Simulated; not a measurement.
Property card for Fe2Si

Fe2Si:
```
Fe2Si
1.0
    2.79425     0.00000     0.00000
    0.00000     2.79425     0.00000
    0.00000     0.00000     8.23339
Fe Si
4 2
Direct
  0.00000   0.00000   0.82650
  0.00000   0.00000   0.17350
  0.00000   0.00000   0.50000
  0.50000   0.50000   0.00000
  0.50000   0.50000   0.33470
  0.50000   0.50000   0.66530
```
The run is spin-polarised; directions of the spins, atom by atom: ↑ ↑ ↓ ↑ 0 0.

Space group P4/mmm (No. 123); conventional cell a = 2.7942 Å, b = 2.7942 Å, c = 8.2334 Å, α = 90.00°, β = 90.00°, γ = 90.00°.

Method: r²SCAN in a plane-wave PAW code. Structure relaxed to zero pressure with the same functional. Other levels are named where they apply.

Cell and energy:

- Volume per atom = 10.71 Å³
- Density = 7.22 g/cm³
- Formation energy from the elements (no fitted shifts) = -0.15 eV/atom

Electronic structure:

- Electronic character: metallic (no gap)
- Density of states at the Fermi level: 0.51 states/eV per atom (mean over ±0.08 eV)

Magnetism:

* **Magnetic order**: ferrimagnetic
* **Net moment**: 0.93 μB per atom

Mechanics:

* **Bulk modulus (Birch–Murnaghan fit)**: 203 GPa
* **Pressure derivative B′**: 5.8

Charges:

- Bader charges: Fe -0.43 to +0.21, Si +0.30 e

The first step of the workflow began from a Materials Project structure, measured or hypothetical; the Crystallography Open Database copy checked does not list it. Its standing as an ambient phase is unchecked. Symmetry was held in the r²SCAN relaxation, and the spin order keeps all of it; the structure's stability against distortions is not shown here. Magnetic state: ferrimagnetic, one of 3 collinear orders compared on coarse meshes. An antiferromagnetic order with the cell doubled along c, with no net moment, came out marginally lower in energy, practically a tie, so the ferrimagnetic order and its net moment are not shown to be the ground state. Other orbital occupations within this spin state were not tried. For itinerant 3d metals, meta-GGAs of the SCAN family and hybrids are commonly reported to give too large moments. The references for the formation energy are ferromagnetic bcc Fe and diamond-structure Si at the same level.

Potentials: the later of the program's two PAW sets.
